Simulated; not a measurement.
Ge (space group I4_1/amd)

```
Ge
1.0
   -2.53881     2.53881     1.38939
    2.53881    -2.53881     1.38939
    2.53881     2.53881    -1.38939
Ge
2
Direct
  0.25000   0.75000   0.50000
  0.50000   0.50000   0.00000
```

The slice is a (100) plane (indices of the conventional cell) through the point (0.500, 0.500, 0.000) (fractional), spanned by u = [110] and v = [101] in vectors of this cell: u (2.78 Å) and v (5.08 Å, at 90° to u). It covers one period; positions are fractions (u, v).

Calculation: LDA (plane waves to 420 eV, PAW, scalar-relativistic). k mesh 19×19×19. These are valence fields of a PAW run, semicore shells included where kept as valence: close to a nucleus they are smooth pseudo fields. Ge was relaxed with its symmetry unable to fall. This structure of Ge comes from the Materials Project and wasn't matched to a measured cell, so whether it has been observed is unchecked; the measured ambient cells at hand have space group No. 227.

Three fields on this plane, each scaled to ten steps between its own extremes (0 low, 9 high; the total valence density on a logarithmic scale, the potential cut 8 eV below its top; x marks points blanked near nuclei; v = 0 in the bottom row):

Map A
```
|xxxx5665xxx|
|xxxx6555xxx|
|xxx663244xx|
|67885201356|
|89986300147|
|88765431136|
|6xxxxx43246|
|xxxxxxx5455|
|xxxxxxx566x|
|xxxxxxx676x|
|xxxxxxx566x|
|xxxxxxx5455|
|6xxxxx43246|
|88765431136|
|89986300147|
|67885201356|
|xxx663244xx|
|xxxx6555xxx|
|xxxx5665xxx|
|xxxx5665xxx|
```

Map B
```
|xxxx0660xxx|
|xxxx3773xxx|
|xxx269961xx|
|00368999740|
|55567899986|
|52001479997|
|0xxxxx37985|
|xxxxxxx5872|
|xxxxxxx265x|
|xxxxxxx164x|
|xxxxxxx265x|
|xxxxxxx5872|
|0xxxxx37985|
|52001479997|
|55567899986|
|00368999740|
|xxx269961xx|
|xxxx3773xxx|
|xxxx0660xxx|
|xxxx0550xxx|
```

Map C
```
|xxxx8558xxx|
|xxxx6446xxx|
|xxx842237xx|
|99864101368|
|78864200035|
|79997520024|
|9xxxxx63135|
|xxxxxxx5347|
|xxxxxxx756x|
|xxxxxxx866x|
|xxxxxxx756x|
|xxxxxxx5347|
|9xxxxx63135|
|79997520024|
|78864200035|
|99864101368|
|xxx842237xx|
|xxxx7446xxx|
|xxxx8558xxx|
|xxxx9669xxx|
```

Question: Assign the maps to these fields: electron localisation function (ELF); valence electron density; electrostatic potential energy of an electron, from the cell's mean.

Answer: A is the electron localisation function (ELF); B is the electrostatic potential energy of an electron, from the cell's mean; C is the valence electron density.
